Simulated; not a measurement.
LaSF

Method: PBE, scalar-relativistic; no spin polarisation; PAW, 420 eV, 8×8×4 k-mesh, Gaussian smearing of 0.05 eV. The datasets are the program's generated set soft_2.

```
CELL_PARAMETERS angstrom
4.05661 0.00000 0.00000
0.00000 4.05661 0.00000
0.00000 0.00000 7.02577
ATOMIC_POSITIONS crystal
La 0.50000 0.00000 0.23169
La 0.00000 0.50000 0.76831
S 0.50000 0.00000 0.64942
S 0.00000 0.50000 0.35058
F 0.00000 0.00000 0.00000
F 0.50000 0.50000 0.00000
```

The chain of runs began from a cell as deposited in COD, expanded in volume.

Cell and atoms are those of this level's equilibrium.

The cell has space group P4/nmm (read at 0.01 Å). In it the stress is 0.00, 0.00, 0.01, 0.00, 0.00, 0.00 GPa and the largest force component 0.002 eV/Å. Each change below starts from this cell, without further relaxation. Stress is in GPa, positive in compression, in the order xx, yy, zz, yz, xz, xy; energies are counted from the cell above.

**Question.** One atom was moved along a Cartesian axis, and these forces appeared. Which atom, and about how far?
```tsv
atom	Fx (eV/Å)	Fy	Fz
La1	-0.344	0.000	0.008
La2	0.010	0.000	0.001
S3	0.030	0.000	0.002
S4	0.182	0.000	0.009
F5	0.077	0.000	-0.017
F6	0.045	0.000	-0.003
```

**Answer.** Atom 1 (La) is moved by 0.08 Å along x; the energy changes by 13.7 meV per cell.

**Question.** One atom was moved along a Cartesian axis, and these forces appeared. Which atom, and about how far?
```
atom  Fx (eV/Å)     Fy      Fz
 La1      0.000  0.000   0.138
 La2      0.000  0.000   0.049
  S3      0.000  0.000   0.207
  S4      0.000  0.000   0.225
  F5      0.000  0.000  -0.518
  F6      0.000  0.000  -0.100
```

**Answer.** Atom 5 (F) is moved by 0.12 Å along z; the energy changes by 31.0 meV per cell.

**Question.** What stress follows from an engineering strain of 2 % in zz, atoms carried along?

**Answer.** -1.20, -1.20, -2.50, 0.00, 0.00, 0.00 GPa; the energy changes by 18.2 meV per cell.
| atom | Fx (eV/Å) | Fy | Fz |
| --- | --- | --- | --- |
| La1 | 0.000 | 0.000 | -0.040 |
| La2 | 0.000 | 0.000 | 0.040 |
| S3 | 0.000 | 0.000 | -0.042 |
| S4 | 0.000 | 0.000 | 0.042 |
| F5 | 0.000 | 0.000 | 0.000 |
| F6 | 0.000 | 0.000 | 0.000 |
The change of the stress over the strain gives a clamped-atom stiffness of about 125 GPa for this component, a secant value that lies under the elastic constant in tension and over it in compression, by several per cent for each per cent of strain.
In a harmonic crystal the energy would rise by V(½Cε² − σ₀ε), with σ₀ the stress of the unstrained cell, = 17.9 meV, which matches.

**Question.** What stress follows from an engineering strain of -1 % in xy, atoms carried along?

**Answer.** 0.02, 0.02, 0.02, 0.00, 0.00, 0.51 GPa; the energy changes by 1.8 meV per cell.
The change of the stress over the strain gives a clamped-atom stiffness of about 51 GPa for this component.
In a harmonic crystal the energy would rise by V(½Cε² − σ₀ε), with σ₀ the stress of the unstrained cell, = 1.8 meV, which matches.

**Question.** All atoms and the cell are disturbed at random:
```
CELL_PARAMETERS angstrom
4.07366 0.01392 0.00595
0.01392 4.01454 0.04318
0.01031 0.07478 7.17865
ATOMIC_POSITIONS crystal
La 0.52503 0.98570 0.24307
La 0.00124 0.50973 0.76182
S 0.49605 0.00342 0.64099
S 0.98688 0.51775 0.34592
F 0.99767 0.97584 0.00789
F 0.49314 0.50755 0.00031
```
Give the energy change, the stress and the forces.

**Answer.** 232.7 meV per cell; stress -0.35, 1.28, -1.96, -1.45, -0.03, -0.99 GPa.
```tsv
atom	Fx (eV/Å)	Fy	Fz
La1	-0.682	0.517	-1.062
La2	-0.084	-0.114	0.660
S3	0.048	0.090	0.439
S4	0.588	-0.630	0.554
F5	0.023	0.412	-0.423
F6	0.107	-0.275	-0.168
```

**Question.** All atoms and the cell are disturbed at random:
```xyz
6
Lattice="4.0405 -0.0374 -0.0005 -0.0374 4.1195 -0.0028 -0.0008 -0.0048 6.9397" Properties=species:S:1:pos:R:3 pbc="T T T"
La    1.8913   -0.0549    1.6747
La    0.0527    2.0323    5.1794
S     2.0434   -0.1027    4.5778
S    -0.0828    2.0407    2.3719
F     0.0618    0.1285    0.0807
F     2.0367    2.0699   -0.0099
```
Give the energy change, the stress and the forces.

**Answer.** 289.9 meV per cell; stress 1.37, 0.66, 1.24, 0.48, -0.12, 1.13 GPa. The gap on the mesh goes from 1.49 eV to 1.33 eV.
| atom | Fx (eV/Å) | Fy | Fz |
| --- | --- | --- | --- |
| La1 | 0.543 | 0.150 | -1.017 |
| La2 | -0.255 | -0.162 | 1.472 |
| S3 | 0.055 | 0.322 | -0.414 |
| S4 | -0.004 | -0.002 | 0.338 |
| F5 | -0.251 | -0.334 | -0.268 |
| F6 | -0.088 | 0.026 | -0.111 |

Kohn–Sham gaps of semilocal functionals lie under measured ones, often by a third or more. For elements this heavy, spin–orbit coupling would shift levels and gaps; it isn't included here.

Run times: 7 timed runs behind this (PBE single point; inputs of 6 atoms) took 0.87 to 8.1 s of wall time each (median 2.6 s), on 4 threads of AMD EPYC 9R45 (Zen 5). Launch command: `dft run input.yaml --threads 4 --pin off --max-ram 8192MiB --backend cpu --events-out ev --progress --plain --runs-dir out`. The hosts were shared, and the program was a development build.
